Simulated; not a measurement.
ZrH₂:
```
ZrH2
1.0
   -1.76732     1.76732     2.20868
    1.76732    -1.76732     2.20868
    1.76732     1.76732    -2.20868
H Zr
2 1
Direct
  0.75000   0.25000   0.50000
  0.25000   0.75000   0.50000
  0.00000   0.00000   0.00000
```

Relaxed with PBE. Special points in fractions of this cell's reciprocal vectors: Γ (0.000, 0.000, 0.000); X (0.000, 0.000, 0.500); P (0.250, 0.250, 0.250); N (0.000, 0.500, 0.000); M (0.500, 0.500, -0.500); S (0.410, 0.590, -0.410); S0 (-0.410, 0.410, 0.410); R (-0.320, 0.320, 0.500); G (0.500, 0.500, -0.320).

**Question.** List the band energies nearest the Fermi level at these points for PBE in a plane-wave PAW code.

**Answer.** In eV from the Fermi level; about four levels below and three above (degenerate sets whole), none deeper than 8.9 eV; points with the same levels are listed once.

```
k              below           above
-  -----------------  --------------
Γ  -1.28 -0.50 -0.50  0.28 1.49 2.67
X  -6.19 -5.08 -3.43  3.25 3.54 4.33
P  -5.69 -5.69 -2.06  1.70 3.28 5.40
N  -7.48 -4.54 -0.79  0.49 3.18 3.98
M  -7.21 -3.76 -3.31  3.76 3.86 3.86
S  -6.97 -4.15 -2.90  2.47 3.41 4.51
R  -6.68 -4.55 -2.60  1.36 3.99 4.67
```

Space group I4/mmm. The workflow started from an entry of the Crystallography Open Database (COD). Whether it is the stable phase at ambient conditions was not checked. The PBE relaxation kept the symmetry of its start; its stability against distortions is not shown here. The run is not spin-polarised. Scalar-relativistic: spin–orbit coupling is off unless named, which matters more the heavier the elements.

Potentials: the later of the program's two PAW sets.
